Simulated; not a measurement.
IrW:
```cif
data_IrW
_chemical_formula_sum 'Ir1 W1'
_space_group_name_H-M_alt 'P4/mmm'
_space_group_IT_number 123
_space_group_name_Hall '-P 4 2'
_cell_length_a 2.74779
_cell_length_b 2.74779
_cell_length_c 3.89790
_cell_angle_alpha 90.000
_cell_angle_beta 90.000
_cell_angle_gamma 90.000
loop_
_atom_site_label
_atom_site_type_symbol
_atom_site_symmetry_multiplicity
_atom_site_Wyckoff_symbol
_atom_site_fract_x
_atom_site_fract_y
_atom_site_fract_z
_atom_site_occupancy
Ir1 Ir 1 a 0.00000 0.00000 0.00000 1
W1 W 1 d 0.50000 0.50000 0.50000 1
```

This is the PBEsol-relaxed structure.

Q: All from the unnamed program at the PBEsol level (PAW), unless another level is named. Predict the Poisson's ratio.

A: 0.26.

Q: Predict the highest zone-centre frequency.

A: 157 cm⁻¹.

The start of the workflow was typed in or built on a structure type; neither database checked (COD, Materials Project) lists it. COD files the formula under space group No. 51, so this cell is another polymorph or a model. Whether it is the stable phase at ambient conditions was not checked. The PBEsol relaxation kept the symmetry of its start; of distortions, only those at the zone centre were tested. The run is not spin-polarised. As this level gives no gap, phonon frequencies hold no LO–TO term and depend on the k-mesh and smearing (Fermi–Dirac, 0.1 eV here). Scalar-relativistic: spin–orbit coupling is off unless named, which matters more the heavier the elements.

Potentials: the earlier of the program's two PAW sets. The files were generated under PBE; for other functionals the program regenerates the frozen cores, and for LDA and PBEsol the local potential too.
